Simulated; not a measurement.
An input:

Input:
```yaml
crystal:
  lattice:
    - [0.0, 2.83, 2.83]
    - [2.83, 0.0, 2.83]
    - [2.83, 2.83, 0.0]
  atoms:
    - { symbol: Ge, position: [0.5, 0.5, 0.5] }
    - { symbol: Ge, position: [0.75, 0.75, 0.75] }
kpoints:
  mp_grid: { grid: [7, 7, 7] }
basis: { xc_grid: 2 }
hamiltonian:
  xc: pbe
  pseudopotentials: { kind: paw }
scf:
  occupations: { method: gaussian, width: 0.05 }
relax:
  f_tol: 0.02
  max_steps: 150
  cell: {}
output: { eigenvalues: true }
```

Task: How many symmetry operations and irreducible k-points will the run report?

Result: 48 operations, 20 of 343 k-points.

Task: With a cutoff of 420 eV, how many plane waves at Γ in the starting cell, before it relaxes?

Result: 893.

It took roughly 6 core-seconds on shared server cores.

Space group Fd-3m (diamond). The cell was relaxed with PBE under the symmetry of its start.

Potentials: the later of the program's two PAW sets.

The program is a plane-wave DFT code.
